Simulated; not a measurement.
SO2 on the (111) surface of Pd, space group Fm-3m (No. 225) (top face towards +c; held atoms: 1, 2, 3, 4), one molecule per 26.9 Å². Starting structure (flat, lowest atom O over a hollow Pd-Pd-Pd site; the molecule's atoms stand last):

```xyz
15
Lattice="5.5752 0.0000 0.0000 -2.7876 4.8283 0.0000 0.0000 0.0000 22.5521" Properties=species:S:1:pos:R:3 pbc="T T T"
Pd    1.3938    0.8047    8.0000
Pd    0.0000    3.2188    8.0000
Pd    4.1814    0.8047    8.0000
Pd    2.7876    3.2188    8.0000
Pd    2.7876    1.6094   10.2926
Pd    1.3938    4.0235   10.2926
Pd    0.0000    1.6094   10.2926
Pd   -1.3938    4.0235   10.2926
Pd   -1.3938    2.4141   12.5860
Pd    0.0000    0.0000   12.5860
Pd    1.3938    2.4141   12.5860
Pd    2.7876    0.0000   12.5860
O     0.0000    1.6094   15.4060
S    -0.6959    0.4577   15.4060
O    -2.0413    0.4846   15.4060
```

Theory: DFT PBE, scalar-relativistic, plane waves, PAW. Settings: cutoff 420 eV, Γ-centred mesh 4×4×1 on the computed 15-atom cell, Gaussian smearing of 0.10 eV; no spin polarisation. A dipole correction removes the field between periodic images along c.

E_ads is per molecule, from the clean relaxed slab and the free relaxed molecule; negative means bound; no zero-point or thermal terms, forces under 0.04 eV/Å, and the free molecule is spin-polarised where open-shell. Heights count from the highest slab atom.

Q: What does it relax to?

A: E_ads = -1.12 eV; the molecule stays whole. Final structure after 16 steps:

```
CELL_PARAMETERS angstrom
5.57519 0.00000 0.00000
-2.78759 4.82826 0.00000
0.00000 0.00000 22.55212
ATOMIC_POSITIONS crystal
Pd 0.33333 0.16667 0.35473
Pd 0.33333 0.66667 0.35473
Pd 0.83333 0.16667 0.35473
Pd 0.83333 0.66667 0.35473
Pd 0.66594 0.33542 0.45605
Pd 0.66521 0.83699 0.45492
Pd 0.16473 0.33644 0.45492
Pd 0.16327 0.83833 0.45806
Pd 0.00141 0.51503 0.55834
Pd 0.99118 0.01138 0.56145
Pd 0.49813 0.50489 0.55374
Pd 0.48819 0.00161 0.55820
O 0.02894 0.42092 0.65121
S 0.89508 0.10660 0.65367
O 0.58055 0.97173 0.65109
```

Each end is the local minimum that its start leads to. This functional has no dispersion correction, so weak binding is underestimated.

Spin polarisation was left out, and a magnetic state may lie lower.

Cost: 6 runs of about 94 core-minutes in all, on Intel Xeon Platinum 8488C (Sapphire Rapids) (shared hosts).